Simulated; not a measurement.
Given:

CsH:
Space group Pm-3m (No. 221); a = 3.854 Å, b = 3.854 Å, c = 3.854 Å, α = 90.00°, β = 90.00°, γ = 90.00°

```
atom  site  symmetry       x       y       z
----  ----  --------  ------  ------  ------
Cs      1a      m-3m  0.0000  0.0000  0.0000
H       1b      m-3m  0.5000  0.5000  0.5000
```

This is the PBE-relaxed structure.

### Question
All from PBE (plane waves, PAW), unless another level is named. Predict the smallest direct gap on the standard path.

### Answer
2.77 eV.

### Question
And the electron effective mass?

### Answer
0.32, 0.42, 0.42 mₑ (principal values).

### Question
Give the band gap.

### Answer
2.61 eV (indirect).

The first step of the workflow began from a Materials Project structure, measured or hypothetical; the Crystallography Open Database copy checked does not list it. COD files the formula under space group No. 225, so this cell is another polymorph or a model. Its standing as an ambient phase is unchecked. The cell was relaxed with PBE under the symmetry of its start; whether a distortion lowers the energy is not shown. Spin–orbit coupling is left out wherever it is not named.

Potentials: the later of the program's two PAW sets.
